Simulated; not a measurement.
Relaxed-ion elastic tensor of TiPbO₃ (cubic perovskite, Pm-3m) in GPa (Voigt order), the unnamed program at the r²SCAN level (PAW); density 8.26 g/cm³, 12.19 Å³ per atom.

```
320  129  129  0.0  0.0  0.0
129  320  129  0.0  0.0  0.0
129  129  320  0.0  0.0  0.0
0.0  0.0  0.0  109  0.0  0.0
0.0  0.0  0.0  0.0  109  0.0
0.0  0.0  0.0  0.0  0.0  109
```

Task: Is the crystal mechanically stable?

Result: Yes: the smallest eigenvalue of C is 109 GPa.

Task: Work out the Voigt, Reuss and Hill averages.

Result: K_V = 193, K_R = 193, K_H = 193; G_V = 103, G_R = 103, G_H = 103 GPa.

Task: Give Young's modulus, Poisson's ratio, Pugh's ratio and the universal anisotropy index.

Result: E = 9KG/(3K + G) = 263 GPa; ν = 0.27; K/G = 1.87 (ductile by the Pugh limit of 1.75); A_U = 5G_V/G_R + K_V/K_R − 6 = 0.02.

Task: Estimate the sound speeds and the Debye temperature.

Result: v_l = √((K + 4G/3)/ρ) = 6320 m/s, v_t = √(G/ρ) = 3530 m/s, mean 3930 m/s; Θ = (h/k)(3n/4πV)^(1/3) v_m = 509 K.

Task: Give the Zener ratio and Young's modulus along [100], [110] and [111].

Result: A = 2C44/(C11 − C12) = 1.14; 1/E = S11 − 2(S11 − S12 − S44/2)Γ with Γ = 0, 1/4, 1/3 gives 246, 267, 274 GPa.

This is a known high-temperature phase of the composition, computed here at zero pressure and temperature. The r²SCAN relaxation kept the symmetry of its start. At this level the phase is dynamically unstable (imaginary phonons). No spin polarisation was allowed. Scalar-relativistic: spin–orbit coupling is off unless named, which matters more the heavier the elements.

Potentials: the later of the program's two PAW sets.
